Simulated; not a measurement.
CuCl (zinc blende, space group No. 216) under volume change, plane-wave PAW PBE, scaled uniformly.

```
V (Å³/atom)  E − E(relaxed) (meV/atom)  P (GPa)  gap on the k-mesh (eV)
-----------  -------------------------  -------  ----------------------
18.156                            29.6     5.83                    0.71
18.755                            12.3     3.52                    0.65
19.353                             2.9     1.59                    0.58
19.952                             0.0    -0.01                    0.53
20.551                             2.6    -1.34                    0.48
21.149                             9.8    -2.45                    0.43
21.748                            20.7    -3.37                    0.39
```

Problem. What does a third-order Birch–Murnaghan fit give for V₀, B₀ and B′?

Solution. V₀ = 19.95 Å³/atom, B₀ = 48.7 GPa, B′ = 5.1.

Problem. How does the gap respond to pressure near equilibrium?

Solution. dE_g/d ln V ≈ -1.8 eV, so dE_g/dP = −(dE_g/d ln V)/B₀ ≈ 37 meV/GPa (for the gap sampled on this mesh).

Space group F-43m (zinc blende). The cell was relaxed with PBE under the symmetry of its start. The run is not spin-polarised.

Potentials: the later of the program's two PAW sets.
